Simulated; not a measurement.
**Notes on ThPb**

```
CELL_PARAMETERS angstrom
0.00000 4.52320 0.00000
4.52320 0.00000 0.00000
2.26160 2.26160 -5.61693
ATOMIC_POSITIONS crystal
Th 0.00000 0.00000 0.00000
Th 0.75000 0.25000 0.50000
Pb 0.50000 0.50000 0.00000
Pb 0.25000 0.75000 0.50000
```

Method: r2SCAN, no spin polarisation; PAW, plane waves to 500 eV, 6×6×6 Γ-centred mesh, methfessel-paxton occupations (width 0.0241 eV), atoms fixed.

- Formation energy: -0.30 eV an atom against the elements' usual phases (free molecules for gases, crystals otherwise, with no correction for O₂ or N₂), so it is bound against them; other compounds may still compete. Relaxing would lower it.
- Electronic structure: It is a metal, with about 2.7 states/eV a cell as the mean within 0.25 eV of the Fermi level, mostly Th d (54 %), Th f (24 %) and Pb p (15 %).
- Forces: The forces vanish by the symmetry of the sites.
- Contacts: Th–Pb at 3.20 Å: least valence density 0.23 e/Å³ and ELF 0.26 there. Th–Th at 3.61 Å: least valence density 0.13 e/Å³ and ELF 0.11 there. Pb–Pb at 3.61 Å: least valence density 0.12 e/Å³ and ELF 0.22 there. These are pseudo-fields; inside the PAW spheres they differ from the all-electron ones.
- Stress: The pressure is 6.8 GPa (compression positive), so with the atoms held at these fractions the cell would first expand. The principal stresses 2.8, 8.9, 8.9 GPa differ, so its shape would change too.
- Charges: Bader charges in e: Th +1.18, Pb -1.18. In the mean Th gives up most and Pb takes most.

Origin: a database entry at a rescaled volume.

The run behind this (4 atoms in its input) took 48 s on one thread (processor not recorded). The program was a development build.
